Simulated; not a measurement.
TiNi3:
```
TiNi3
1.0
    5.03428     0.00000     0.00000
   -2.51714     4.35981     0.00000
    0.00000     0.00000     4.10864
Ni Ti
6 2
Direct
  0.83800   0.67601   0.25000
  0.16200   0.83800   0.75000
  0.32399   0.16200   0.25000
  0.16200   0.32399   0.75000
  0.83800   0.16200   0.25000
  0.67601   0.83800   0.75000
  0.33333   0.66667   0.25000
  0.66667   0.33333   0.75000
```

Relaxed with PBEsol. Special points in fractions of this cell's reciprocal vectors: Γ (0.000, 0.000, 0.000); M (0.500, 0.000, 0.000); K (0.333, 0.333, 0.000); A (0.000, 0.000, 0.500); L (0.500, 0.000, 0.500); H (0.333, 0.333, 0.500).

Question: List the band energies nearest the Fermi level at these points for PBEsol (plane waves, PAW).

Answer: In eV from the Fermi level; about four levels below and three above (degenerate sets whole), none deeper than 8.9 eV; points with the same levels are listed once.

| k | below | above |
|---|---|---|
| Γ | -0.49 -0.42 -0.36 -0.08 | 0.83 0.83 1.13 1.13 |
| M | -1.24 -0.70 -0.57 -0.52 | 0.59 0.80 0.83 |
| K | -0.99 -0.99 -0.56 -0.53 | 0.56 0.56 0.81 |
| A | -0.78 -0.78 -0.78 -0.78 -0.42 -0.42 | 0.77 0.77 0.77 0.77 |
| L | -0.90 -0.90 -0.59 -0.59 | 0.16 0.16 0.68 0.68 |
| H | -0.58 -0.58 -0.01 -0.01 | 0.87 0.87 1.23 1.23 |

Space group P6_3/mmc. The start of the workflow was typed in or built on a structure type; the Crystallography Open Database files this formula in space group No. 194, but the cells were not matched. Whether it is the stable phase at ambient conditions was not checked. The cell was relaxed with PBEsol under the symmetry of its start; whether a distortion lowers the energy is not shown. The workflow began spin-polarised and lost its moments.

Potentials: the earlier of the program's two PAW sets. The files were generated under PBE; for other functionals the program regenerates the frozen cores, and for LDA and PBEsol the local potential too.
